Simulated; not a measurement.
Crystals of one space group, with the same sites and like axis ratios (P4_2/mmc), relaxed and computed with DFT-HSE06 with PAW potentials.

```json
[
 {"crystal": "CdO", "a (Å)": "3.310", "V (Å³/atom)": "16.05", "gap (eV)": "none"},
 {"crystal": "MgTe", "a (Å)": "4.236", "V (Å³/atom)": "34.82", "gap (eV)": "0.72"},
 {"crystal": "CdTe", "a (Å)": "[?]", "V (Å³/atom)": "[?]", "gap (eV)": "[?]"},
 {"crystal": "TePb", "a (Å)": "4.574", "V (Å³/atom)": "45.33", "gap (eV)": "none"}
]
```

### Question
Fill in the missing entries.

### Answer

- CdTe, a (Å): 4.337
- CdTe, V (Å³/atom): 36.98
- CdTe, gap (eV): none

Constructed cells (a structure type filled with these elements, in neither database checked): CdO, P4_2/mmc (Cd on 2c, O on 2e); MgTe, P4_2/mmc (Mg on 2c, Te on 2e); CdTe, P4_2/mmc (Cd on 2c, Te on 2e); TePb, P4_2/mmc (Pb on 2c, Te on 2e). None of the four is its compound's usual ambient phase. All cells were relaxed under the symmetry of their starts (and spin orders); stability against distortions was not tested throughout. Spin–orbit coupling is left out wherever it is not named.

Potentials: the later of the program's two PAW sets.
